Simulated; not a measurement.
YCu (space group Pnma)

```
CELL_PARAMETERS angstrom
      6.99199     0.00000     0.00000
      0.00000     4.35360     0.00000
      0.00000     0.00000     5.23920
ATOMIC_POSITIONS crystal
  Y  0.18107 0.75000 0.86938
  Y  0.81893 0.25000 0.13062
  Y  0.31893 0.25000 0.36938
  Y  0.68107 0.75000 0.63062
  Cu 0.03234 0.75000 0.37784
  Cu 0.96766 0.25000 0.62216
  Cu 0.46766 0.25000 0.87784
  Cu 0.53234 0.75000 0.12216
```

The slice is a (100) plane (indices of the conventional cell) through the point (0.468, 0.250, 0.878) (fractional), spanned by u = [010] and v = [001] in vectors of this cell: u (4.35 Å) and v (5.24 Å, at 90° to u). It covers one period; positions are fractions (u, v).

Calculation: LDA (plane waves to 420 eV, PAW, scalar-relativistic). k mesh 7×11×9. These are valence fields of a PAW run, semicore shells included where kept as valence: close to a nucleus they are smooth pseudo fields. This structure of YCu comes from the Materials Project and wasn't matched to a measured cell, so whether it has been observed is unchecked; the measured ambient cells at hand have space group No. 221. YCu is run without spin polarisation. YCu was relaxed with its symmetry unable to fall.

Three fields on this plane, each scaled to ten steps between its own extremes (0 low, 9 high; the total valence density on a logarithmic scale, the potential cut 8 eV below its top; x marks points blanked near nuclei; v = 0 in the bottom row):

Map A
```
|xxxx4897667984xxx|
|xxxx6985335896xxx|
|xxx589621126985xx|
|34689731001379864|
|67898520000258987|
|34455321001235544|
|11112222222222111|
|21000245555420001|
|65100378888730015|
|97201489889841027|
|75202675445762025|
|32114643xx3464112|
|001365xxxxxx56310|
|124674xxxxxx47642|
|456863xxxxxx36865|
|334773xxxxxx37743|
|xxx464xxxxxx464xx|
|xxxx563xxxx365xxx|
|xxxx3774444773xxx|
|xxxx3797667973xxx|
```

Map B
```
|xxxx5999999995xxx|
|xxxx7999889997xxx|
|xxx689987789986xx|
|35689987667899865|
|77899887667889987|
|67788887777888877|
|34567888888887654|
|00246889999886420|
|00036899999986300|
|00026899999986200|
|00036888778886300|
|00257762xx2677520|
|235676xxxxxx67653|
|567874xxxxxx47876|
|678982xxxxxx28987|
|346883xxxxxx38864|
|xxx576xxxxxx675xx|
|xxxx675xxxx576xxx|
|xxxx5887667885xxx|
|xxxx3899889983xxx|
```

Map C
```
|xxxx8532222358xxx|
|xxxx6421111246xxx|
|xxx753210012357xx|
|87643210000123467|
|44421100000011244|
|33210000000000123|
|33210000000000123|
|65310000000000135|
|87531011111101357|
|99632222332222369|
|98643345555433468|
|76544568xx8654456|
|444447xxxxxx74444|
|333458xxxxxx85433|
|554569xxxxxx96545|
|887669xxxxxx96678|
|xxx878xxxxxx878xx|
|xxxx878xxxx878xxx|
|xxxx8666776668xxx|
|xxxx9644444469xxx|
```

Task: Assign the maps to these fields: electron localisation function (ELF); valence electron density; electrostatic potential energy of an electron, from the cell's mean.

Result: A is the electron localisation function (ELF); B is the electrostatic potential energy of an electron, from the cell's mean; C is the valence electron density.
